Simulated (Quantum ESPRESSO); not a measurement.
Field gradients of CaC2 from PBE PAW (JTH datasets; density from pw.x of a modified build of Quantum ESPRESSO, gradients reconstructed from it by a script), 20 Ha, k-mesh 7×7×7 through Γ:

```yaml
crystal:
  lattice:
    - [-1.89487, 2.44326, 2.68013]
    - [1.89487, -2.44326, 2.68013]
    - [1.89487, 2.44326, -2.68013]
  atoms:
    - { symbol: Ca, position: [0.00000, 0.00000, 0.00000] }
    - { symbol: C, position: [0.36305, 0.50000, 0.86305] }
    - { symbol: C, position: [0.63695, 0.50000, 0.13695] }
```
The cell was made here from a computed Materials Project entry: C2 and its equivalents moved by 0.04 Å along (0.00, -1.00, 0.00), space group kept. The parent is CaC2 in Immm; whether this form has been observed was not checked. Stability against distortions was not tested.

Vzz is the sum of three terms, each taken along its main axis: the smooth valence density, the ions (nucleus and frozen core) with the augmentation charges of all other spheres, and the all-electron minus smooth density in the atom's own sphere. The split hangs on the datasets.  Cores are frozen. Against all-electron runs on small test molecules, this scheme's |Vzz| missed by +9 % on C. Ca had no test against all-electron runs.

```
site            smooth valence density  ions and other spheres  own sphere  Vzz (a.u.)
--------------  ----------------------  ----------------------  ----------  ----------
Ca (atom 1)                     -0.006                   0.003           ?           ?
C (atoms 2, 3)                  -0.752                   0.457           ?           ?
```

What belongs in the gaps?


- Ca (atom 1), own sphere: -0.163
- Ca (atom 1), Vzz (a.u.): -0.167
- C (atoms 2, 3), own sphere: -0.392
- C (atoms 2, 3), Vzz (a.u.): -0.686
